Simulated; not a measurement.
Formation energies at 0 K from PBE in a plane-wave PAW code, against the elements in the same set-up, with no fitted corrections:

```
phase                                  ΔH_f (eV/atom)
-------------------------------------  --------------
TePd, NiAs type                                -0.350
Te2Pd, P-3m1 (Te on 2d, Pd on 1a)              -0.327
Te3Pd13, Fd-3m (Pearson symbol cF128)          -0.212
```

Q: Is Te3Pd13, Fd-3m (Pearson symbol cF128) stable against these phases and the elements?

A: The lowest competing mixture is 0.62 Pd + 0.38 TePd (fractions of atoms) at -0.131 eV/atom, so it lies 81 meV/atom below it and is stable within this set. The full set behind this holds at least three quarters of the ordered compounds of these elements in the selection from the Crystallography Open Database that was checked; others could change the result.

Standing as an ambient phase not checked: Te3Pd13, Fd-3m (Pearson symbol cF128); TePd, NiAs type; Te2Pd, P-3m1 (Te on 2d, Pd on 1a). All cells were relaxed under the symmetry of their starts (and spin orders); stability against distortions was not tested throughout. Rows with no word on spin ran without spin polarisation. Spin–orbit coupling is left out wherever it is not named.

Potentials: the later of the program's two PAW sets.

Formation energies count from the lowest solids of the elements computed at the same level, not from gases.
